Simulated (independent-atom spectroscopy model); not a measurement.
# X-ray reflectivity of PbS / SiO₂ / TiO₂ / CdTe / SrTiO₃

Calculated: specular X-ray reflectivity by Parratt recursion with Névot-Croce roughness and Henke factors; no beam divergence or background; θ is the grazing angle of incidence, not 2θ. Photon energy 17479.3 eV; layers from the top.

| layer | density (g/cm³) | thickness (nm) | roughness of its top (nm) |
| --- | --- | --- | --- |
| PbS | 7.27 | 25.8 | 0.21 |
| SiO₂ | 2.17 | 18.2 | 0.27 |
| TiO₂ | 3.99 | 4.83 | 0.34 |
| CdTe | 5.42 | 9.93 | 0.7 |
| SrTiO₃ | 5.12 | substrate | 0.67 |

(θ (°), log₁₀ R): (0.060, -0.04), (0.070, -0.05), (0.080, -0.05), (0.090, -0.06), (0.100, -0.07), (0.110, -0.09), (0.120, -0.10), (0.130, -0.13), (0.140, -0.16), (0.150, -0.23), (0.160, -0.34), (0.170, -0.63), (0.180, -1.09), (0.190, -0.91), (0.200, -0.96), (0.210, -1.32), (0.220, -1.71), (0.230, -1.76), (0.240, -1.64), (0.250, -1.55), (0.260, -1.60), (0.270, -1.80), (0.280, -2.24), (0.290, -2.71), (0.300, -2.14), (0.310, -1.89), (0.320, -1.95), (0.330, -2.23), (0.340, -2.56), (0.350, -2.71), (0.360, -2.84), (0.370, -2.75), (0.380, -2.43), (0.390, -2.27), (0.400, -2.34), (0.410, -2.76), (0.420, -3.71), (0.430, -3.10), (0.440, -2.80), (0.450, -2.83), (0.460, -2.84), (0.470, -2.75), (0.480, -2.81), (0.490, -3.19), (0.500, -4.24), (0.510, -3.39), (0.520, -2.96), (0.530, -2.89), (0.540, -3.03), (0.550, -3.27)

The reflectivity stays below one half from 0.16° on. Away from its ends the grid shows 7 minima deeper than 0.02 in log₁₀ R, and log₁₀ R is -3.3 at 0.55°. Above the critical angle this step would barely resolve the fastest fringes.
